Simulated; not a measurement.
ZrO$_{2}$:
```xyz
6
Lattice="3.5845 0.0000 0.0000 0.0000 3.5845 0.0000 0.0000 0.0000 5.1788" Properties=species:S:1:pos:R:3 pbc="T T T"
Zr     0.0000     0.0000     0.0000
Zr     1.7922     1.7922     2.5894
O      0.0000     1.7922     1.5477
O      0.0000     1.7922     4.1371
O      1.7922     0.0000     1.0417
O      1.7922     0.0000     3.6311
```

Relaxed with PBEsol. Special points in fractions of this cell's reciprocal vectors: Γ (0.000, 0.000, 0.000); X (0.000, 0.500, 0.000); M (0.500, 0.500, 0.000); Z (0.000, 0.000, 0.500); R (0.000, 0.500, 0.500); A (0.500, 0.500, 0.500).

Question: List the band energies nearest the valence-band maximum at these points for PBEsol in a plane-wave PAW code.

Answer: In eV from the valence-band maximum; about four levels below and three above (degenerate sets whole), none deeper than 8.9 eV; points with the same levels are listed once.

```
k                    below                above
-  -----------------------  -------------------
Γ  -0.64 -0.13 -0.12 -0.12       4.00 4.51 5.20
X  -1.46 -1.46 -0.12 -0.12  4.43 4.43 5.41 5.41
M  -0.87 -0.87 -0.34 -0.34  5.16 5.16 5.36 5.36
Z  -0.50 -0.50 -0.03 -0.03  4.58 4.58 5.18 5.18
R  -1.30 -1.30 -0.90 -0.90  4.55 4.55 4.83 4.83
A  -1.42 -1.42 -0.05 -0.05  5.19 5.19 5.62 5.62
```

Space group P4_2/nmc. This is a known high-temperature phase of the composition, computed here at zero pressure and temperature. The PBEsol relaxation kept the symmetry of its start; whether a distortion lowers the energy is not shown. The run is not spin-polarised. Scalar-relativistic: spin–orbit coupling is off unless named, which matters more the heavier the elements.

Potentials: the earlier of the program's two PAW sets. The files were generated under PBE; for other functionals the program regenerates the frozen cores, and for LDA and PBEsol the local potential too.
